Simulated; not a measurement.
Relaxed candidate structures of Ge₂Sb₂Te₅:

A. P-3m1 (No. 164), hP9; a = 4.223 Å, b = 4.223 Å, c = 16.871 Å, α = 90.00°, β = 90.00°, γ = 120.00°; Te 1a (0.000, 0.000, 0.000); Ge 2d (0.667, 0.333, 0.100); Te 2d (0.333, 0.667, 0.199); Sb 2c (0.000, 0.000, 0.317); Te 2d (0.667, 0.333, 0.419)

B. Cm (No. 8), mS18; a = 13.363 Å, b = 5.999 Å, c = 9.432 Å, α = 90.00°, β = 134.61°, γ = 90.00°

Question: Rank these by energy per atom (lowest first), as PBEsol (plane waves to 420 eV, PAW, scalar-relativistic) gives it.

Answer: A (reference, the lowest of the structures calculated here), B (+0.05 eV/atom)

Each run could gain symmetry but not lose that of its start, so entries can be saddle points. A is the Kooi stacking, a layered structure type proposed from measurement for this composition; B is an ordered cell from a database. Static energies at zero pressure. The runs use different k-meshes, so differences are rounded accordingly. No spin polarisation in the result.
